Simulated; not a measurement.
**Property card for AgI**

AgI (rock salt, space group No. 225), a = b = c = 6.1543 Å, α = β = γ = 90.00°; the cell used has 2 atoms.

Space group Fm-3m (No. 225), rock salt; conventional cell a = 6.1543 Å, b = 6.1543 Å, c = 6.1543 Å, α = 90.00°, β = 90.00°, γ = 90.00°.

Method: DFT-HSE06 with PAW potentials. Geometry: relaxed at this level of theory. Other levels are named where they apply.

Cell and energy:

- Volume per atom: 29.14 Å³
- Density: 6.69 g/cm³

Electronic structure:

* **Band gap**: 1.86 eV (indirect)
* **Valence-band maximum**: at L
* **Conduction-band minimum**: at X (3 equivalent valleys)
* **Smallest direct gap on the standard path**: 3.38 eV
* **Gap with spin–orbit coupling**: 1.57 eV (at the special points and the edges found without it)

Mechanics:

- Bulk modulus (Birch–Murnaghan fit) = 34.3 GPa
- Pressure derivative B′ = 5.5

Charges:

Bader charges: Ag +0.42, I -0.42 e

This is a known high-pressure phase of the composition, computed here at zero pressure and temperature. Symmetry was held in the HSE06 relaxation; whether a distortion lowers the energy is not shown. No spin polarisation was allowed. The hybrid was solved on a coarse mesh, the path and, where they were found, the r²SCAN edge points; its band edges are the extreme levels among these. Scalar-relativistic: spin–orbit coupling is off unless named, which matters more the heavier the elements.

Potentials: the later of the program's two PAW sets.
